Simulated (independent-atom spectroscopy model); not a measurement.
## Ion backscattering of K₃AlTe₃

Material: K₃AlTe₃, density 3.237 g/cm³ (from a DFT-relaxed cell). Calculated for a thin film: kinematic factor at the mean atomic weight, Rutherford cross section in the laboratory frame with L'Ecuyer screening, area = atoms × cross section. Energy loss, isotope splitting and nuclear resonances are left out, resolution is ideal, and atoms about as light as the ion give no peak.

Conditions: 0.2 MeV ¹H ions, scattering angle 150°.

```
energy (keV)  assignment  relative intensity  kinematic factor  cross section (b/sr)
       174.0          Al                 2.2            0.8699                  6.23
       181.7           K                13.8            0.9083                  13.2
       194.2          Te               100.0            0.9710                  95.8
```
